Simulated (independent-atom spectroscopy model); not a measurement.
# Simulated characterisation of Fe₃PO₇

Density 4.061 g/cm³ (from a cell in the Crystallography Open Database); formula mass 311 g/mol; mass fractions Fe 54.0 %, P 10.0 %, O 36.1 %.

**Electron mean free paths.** Computed with TPP-2M (inelastic) and free-atom Dirac partial waves (elastic, transport); the effective attenuation length for overlayers is L = λ(1 − 0.738 ω) with albedo ω = λ/(λ + λ_tr). The TPP-2M gap parameter is set to 0, which shortens the paths if the solid is an insulator. Both formulas are extrapolated above 2 keV.

TPP-2M valence count per formula unit: 71; free-electron plasmon energy 27.8 eV.

| energy (eV) | inelastic λ (nm) | elastic (nm) | transport (nm) | albedo | attenuation length (nm) |
| --- | --- | --- | --- | --- | --- |
| 300 | 0.939 | 0.583 | 1.78 | 0.345 | 0.700 |
| 1090 | 2.32 | 1.29 | 9.85 | 0.190 | 1.99 |
| 1200 | 2.49 | 1.37 | 11.4 | 0.180 | 2.16 |
| 1700 | 3.27 | 1.74 | 19.1 | 0.147 | 2.92 |
| 2000 | 3.73 | 1.95 | 24.4 | 0.132 | 3.36 |
| 3000 | 5.17 | 2.62 | 46.0 | 0.101 | 4.79 |
| 8000 | 11.7 | 5.61 | 229 | 0.049 | 11.3 |
| 10000 | 14.2 | 6.70 | 331 | 0.041 | 13.7 |

**X-ray fluorescence.** Simulated primary fluorescence of a thick homogeneous sample (Sherman equation, xraylib cascade cross sections); no secondary enhancement or detector response. Only a fixed set of main lines is modelled (Kα, Kβ; from Sc Lℓ, Lη, Lα, Lβ1-4,6,15, Lγ1-3; from Gd Mα and Mβ, which are rough), and Siegbahn partners within 80 eV are merged at their weighted mean. Lines under 1 keV or 0.3 % are left out.

Conditions: 40 keV photons, incidence 30°, take-off 60° from the surface.

| energy (keV) | assignment | relative intensity | depth (μm) |
| --- | --- | --- | --- |
| 6.400 | Fe Kα1,2 | 100.0 | 33 |
| 7.058 | Fe Kβ1,3 | 17.4 | 43 |

The depth is the 1/e sampling depth of each line in this geometry.

**Photoelectron survey.** Simulated without chemical shifts from Dirac-Slater cross sections, dipole angular factors and TPP-2M paths; analyser transmission is flat. The TPP-2M gap parameter is set to 0, which shortens the paths if the solid is an insulator. The tabulated P 2p energy lies about 5 eV above that of elemental phosphorus, near the values of phosphates. Listed are full shells bound by more than 14 eV, with kinetic energy above 150 eV and area above 1 % of the strongest (a doublet is listed only if both partners pass the cuts on binding and kinetic energy, and then whole if its stronger partner passes 1 %); Auger lines and the 2s levels of N, O and F are left out, and shallow levels are bands in real solids.

Conditions: photon energy 1253.6 eV, 90° between source and analyser.

Peaks as binding energy (eV) (assignment, relative intensity): 52.7 (Fe 3p, 27.6), 91.3 (Fe 3s, 11.9), 135.3 (P 2p3/2, 4.4), 136.2 (P 2p1/2, 2.2), 189.3 (P 2s, 6.2), 532.0 (O 1s, 87.1), 706.8 (Fe 2p3/2, 100.0), 719.9 (Fe 2p1/2, 50.6), 844.6 (Fe 2s, 33.2).

**Electron-excited X-ray lines.** Line intensities are computed for a thin foil, without absorption or detector efficiency. Only a fixed set of main lines is modelled (Kα, Kβ; from Sc Lℓ, Lη, Lα, Lβ1-4,6,15, Lγ1-3; from Gd Mα and Mβ, which are rough), and Siegbahn partners within 80 eV are merged at their weighted mean. Lines under 0.5 % are left out.

Conditions: 80 keV beam, spectrum up to 20 keV.

| energy (keV) | assignment | relative intensity |
| --- | --- | --- |
| 0.525 | O Kα1,2 | 100.0 |
| 0.615 | Fe Lℓ | 6.6 |
| 0.628 | Fe Lη | 1.8 |
| 0.704 | Fe Lα1,2 | 61.6 |
| 0.718 | Fe Lβ1 | 17.6 |
| 0.792 | Fe Lβ3,4 | 3.5 |
| 2.010 | P Kα1,2 | 23.5 |
| 2.136 | P Kβ1,3 | 1.0 |
| 6.400 | Fe Kα1,2 | 70.5 |
| 7.058 | Fe Kβ1,3 | 9.5 |
